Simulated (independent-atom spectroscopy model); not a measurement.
# X-ray reflectivity of MgO / TiO₂ / CdTe / GaAs

Calculated: specular X-ray reflectivity by Parratt recursion with Névot-Croce roughness and Henke factors; no beam divergence or background; θ is the grazing angle of incidence, not 2θ. Photon energy 10000 eV; layers from the top.

| layer | density (g/cm³) | thickness (nm) | roughness of its top (nm) |
| --- | --- | --- | --- |
| MgO | 3.3 | 28.8 | 0.71 |
| TiO₂ | 3.76 | 16.4 | 0.37 |
| CdTe | 5.32 | 42.3 | 0.25 |
| GaAs | 5.32 | substrate | 0.1 |

```
θ (°)  log₁₀ R
 0.06     0.00
 0.07     0.00
 0.08     0.00
 0.09     0.00
  0.1     0.00
 0.11     0.00
 0.12     0.00
 0.13     0.00
 0.14    -0.01
 0.15    -0.01
 0.16    -0.01
 0.17    -0.01
 0.18    -0.01
 0.19    -0.01
  0.2    -0.02
 0.21    -0.03
 0.22    -0.20
 0.23    -0.49
 0.24    -0.41
 0.25    -1.92
 0.26    -0.98
 0.27    -0.96
 0.28    -1.24
 0.29    -2.16
  0.3    -1.84
 0.31    -1.52
 0.32    -1.39
 0.33    -1.47
 0.34    -1.83
 0.35    -2.25
 0.36    -2.27
 0.37    -2.15
 0.38    -2.00
 0.39    -2.01
  0.4    -2.27
 0.41    -2.58
 0.42    -2.50
 0.43    -2.39
 0.44    -2.29
 0.45    -2.23
```

The reflectivity stays below one half from 0.23° on. Away from its ends the grid shows 5 minima deeper than 0.02 in log₁₀ R, and log₁₀ R is -2.2 at 0.45°.
